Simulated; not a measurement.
Data:

AlGa$_{3}$As$_{4}$:
```cif
data_AlAs4Ga3
_chemical_formula_sum 'Ga3 As4 Al1'
_space_group_name_H-M_alt 'P-4m2'
_space_group_IT_number 115
_space_group_name_Hall 'P -4 -2'
_cell_length_a 4.01056
_cell_length_b 4.01056
_cell_length_c 11.32561
_cell_angle_alpha 90.000
_cell_angle_beta 90.000
_cell_angle_gamma 90.000
loop_
_atom_site_label
_atom_site_type_symbol
_atom_site_symmetry_multiplicity
_atom_site_Wyckoff_symbol
_atom_site_fract_x
_atom_site_fract_y
_atom_site_fract_z
_atom_site_occupancy
Ga1 Ga 2 e 0.00000 0.00000 0.24972 1
As1 As 2 g 0.00000 0.50000 0.12483 1
Ga2 Ga 1 b 0.50000 0.50000 0.00000 1
As2 As 2 g 0.50000 0.00000 0.37516 1
Al1 Al 1 c 0.50000 0.50000 0.50000 1
```

This is the r²SCAN-relaxed structure.

Q: All from r²SCAN (plane waves, PAW), unless another level is named. Give the Bader charges.

A: Ga +0.77 to +0.78, As -1.43 to -0.77, Al +2.08 e.

The start of the workflow was typed in or built on a structure type; neither database checked (COD, Materials Project) lists it. Its standing as an ambient phase is unchecked. The r²SCAN relaxation kept the symmetry of its start; whether a distortion lowers the energy is not shown.

Potentials: the earlier of the program's two PAW sets. The files were generated under PBE; for other functionals the program regenerates the frozen cores, and for LDA and PBEsol the local potential too.
